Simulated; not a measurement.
Input:

SiO2:
```
CELL_PARAMETERS angstrom
      5.02842     0.00000     0.00000
      0.00000     5.02842     0.00000
      0.00000     0.00000     7.01050
ATOMIC_POSITIONS crystal
  Si 0.20197 0.20197 0.00000
  Si 0.29803 0.70197 0.75000
  Si 0.79803 0.79803 0.50000
  Si 0.70197 0.29803 0.25000
  O  0.60185 0.73960 0.67830
  O  0.76040 0.10185 0.42830
  O  0.39815 0.26040 0.17830
  O  0.23960 0.89815 0.92830
  O  0.10185 0.76040 0.57170
  O  0.26040 0.39815 0.82170
  O  0.89815 0.23960 0.07170
  O  0.73960 0.60185 0.32170
```

This is the PBEsol-relaxed structure. x, y and z are the axes in which the lattice vectors are written.

### Question
All from plane-wave PAW PBEsol, unless another level is named. Give the Debye temperature from the elastic constants.

### Answer
543 K.

### Question
And the elastic constants (relaxed ions, GPa)?

### Answer
C11 = 52.2, C12 = 3.1, C13 = -8.1, C33 = 43.8, C44 = 70.3, C66 = 26.0.

Space group P4_32_12. The first step of the workflow began from a Materials Project structure, measured or hypothetical; the Crystallography Open Database files this formula in space group No. 96, but the cells were not matched. It is not the phase usual at ambient conditions (space group No. 92, 152, 154). Symmetry was held in the PBEsol relaxation; whether a distortion lowers the energy is not shown.

Potentials: the earlier of the program's two PAW sets. The files were generated under PBE; for other functionals the program regenerates the frozen cores, and for LDA and PBEsol the local potential too.
